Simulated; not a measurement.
CaF2 (fluorite)

```
CELL_PARAMETERS angstrom
      0.00000     2.71023     2.71023
      2.71023     0.00000     2.71023
      2.71023     2.71023     0.00000
ATOMIC_POSITIONS crystal
  Ca 0.00000 0.00000 0.00000
  F  0.75000 0.75000 0.75000
  F  0.25000 0.25000 0.25000
```

E(V) scan at fixed shape, V₀ the volume above. Symmetry pins the atoms to their sites.

Level of theory: PBEsol (plane waves to 420 eV, PAW, scalar-relativistic). k mesh 9×9×9 (Γ-centred), Fermi-Dirac smearing 0.05 eV. E stands for the smeared free energy. Compression counts positive. CaF2 was relaxed with its symmetry unable to fall. The relaxation of CaF2 began in Pca2_1 and ended in this group. ΔE is measured from the relaxed starting cell.

| V (Å³/atom) | ΔE (meV/atom) |
|---|---|
| 11.945 | 43.6 |
| 12.210 | withheld |
| 12.475 | 14.5 |
| 12.741 | 6.2 |
| 13.006 | 1.5 |
| 13.272 | 0.0 |
| 13.537 | 1.4 |
| 13.803 | 5.3 |
| 14.068 | 11.6 |
| 14.333 | 19.8 |
| 14.599 | 30.0 |

Problem. Fit a third-order Birch-Murnaghan form (E₀, V₀, B₀, B₀′ free) to the given rows and predict ΔE at V = 12.210.

Solution. Least squares on the 10 given rows: ΔE = E₀ + (9V₀B₀/16)·y²·[2 + (B₀′ − 4)y], y = (V₀/V)^(2/3) − 1, with V₀ = 13.272 Å³/atom, B₀ = 86.50 GPa (160.2 GPa = 1 eV/Å³; the term in eV is multiplied by 1000), B₀′ = 4.59, E₀ = 0.00 meV/atom; root-mean-square residual 0.02 meV/atom. At 12.210 the fit gives 26.8 meV/atom; the calculation gives 26.8 meV/atom, the same to the digits shown. For the pressure the fit gives 8.7 GPa against the computed 8.7 GPa.

(A scan under strain: stresses follow from slopes of the energy per volume, elastic moduli from its curvatures.)
